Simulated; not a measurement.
MgO (rock salt), relaxed and computed with several functionals (plane waves, PAW).

| functional | a (Å) | gap (eV) | ΔH_f (eV/atom) | electron conductivity mass (mₑ) |
|---|---|---|---|---|
| r²SCAN+D4 | 4.194 | 5.76 | -2.98 | 0.37 |
| LDA | 4.159 | 5.03 | -2.91 | 0.36 |
| PBE+D3(BJ) | 4.208 | 4.77 | -2.79 | 0.35 |

All cells were relaxed under the symmetry of their starts (and spin orders); stability against distortions was not tested throughout.

Potentials: the later of the program's two PAW sets.

The program is a plane-wave DFT code.

Formation energies count from the lowest solids of the elements computed at the same level, not from gases.
